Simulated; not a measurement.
A starting guess for Be:

```xyz
1
Lattice="0.0000 1.5972 1.5972 1.5972 0.0000 1.5972 1.5972 1.5972 0.0000" Properties=species:S:1:pos:R:3 pbc="T T T"
Be     0.0000     0.0000     0.0000
```

Question: What pressure does the unnamed program at the PBEsol level (PAW) find here?

Answer: -4.6 GPa.

Question: Cell and atoms are relaxed under the start's symmetry. What changes?

Answer: The volume shrinks by 4.1 % and the energy changes by -5 meV/atom; space group Fm-3m. Structure at the end of this first relaxation, on an 18×18×18 k-mesh:
```xyz
1
Lattice="0.0000 1.5749 1.5749 1.5749 0.0000 1.5749 1.5749 1.5749 0.0000" Properties=species:S:1:pos:R:3 pbc="T T T"
Be     0.0000     0.0000     0.0000
```

The start of the workflow was typed in or built on a structure type; neither database checked (COD, Materials Project) lists it. It is not the phase usual at ambient conditions (space group No. 194). The PBEsol relaxation kept the symmetry of its start; its stability against distortions is not shown here.

Potentials: the later of the program's two PAW sets.
